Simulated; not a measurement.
ZnCdO and its competing phases

Method: DFT PBE, scalar-relativistic, plane waves, PAW. All cells share a 420 eV cutoff and Γ-centred k meshes spaced at most about 0.3 Å⁻¹ (about 0.25 or finer for metals, 2π included). No spin polarisation.

Formation energies are uncorrected and refer to the elements' standard structures at the same level (O₂ as a molecule).

These are static total energies at zero pressure. Weakly bound directions are ill-defined at this level, which has no dispersion term (ZnCdO P-6m2).

The competitors are the elements and 6 reference phases of this chemical system (from databases or known types: CdO, CdO2, Zn5O12, ZnCdO2, ZnO, ZnO2), relaxed at the same level; other known phases may be missing.

The candidate was reached from: YHSe type (P-6m2).

```cif
data_structure
_symmetry_space_group_name_H-M 'P-6m2'
_symmetry_Int_Tables_number 187
_cell_length_a 3.2688
_cell_length_b 3.2688
_cell_length_c 6.3737
_cell_angle_alpha 90.000
_cell_angle_beta 90.000
_cell_angle_gamma 120.000
_cell_volume 58.98
loop_
_atom_site_label
_atom_site_type_symbol
_atom_site_symmetry_multiplicity
_atom_site_Wyckoff_symbol
_atom_site_fract_x
_atom_site_fract_y
_atom_site_fract_z
_atom_site_occupancy
Zn1 Zn 1 a 0.00000 0.00000 0.00000 1
Cd1 Cd 1 f 0.66667 0.33333 0.50000 1
O1 O 1 c 0.33333 0.66667 0.00000 1
```

The lowest competing mixture at this composition:

| phase | space group | source | share of atoms | ΔE_f (eV/atom) |
| --- | --- | --- | --- | --- |
| Cd | - | element | 0.3333 | -0.0060 |
| ZnO | P6_3mc (No. 186) | Materials Project | 0.6667 | -1.424 |

The lowest database cell of Cd (-0.0060) lies slightly below the reference, hence the non-zero entry.

Problem. What are the hull's energy here, the candidate's formation energy and its margin?

Solution. The hull lies at -0.951 eV/atom, the weighted sum of the last column. The candidate has -0.714 eV/atom, which is 0.24 eV/atom above it. The candidate matches no cell in the subsets of the Crystallography Open Database and the Materials Project at hand. The margin is far too high for a likely synthesis. Shaken at random and relaxed again it fell by 78 meV/atom, so it probably isn't a firm minimum.
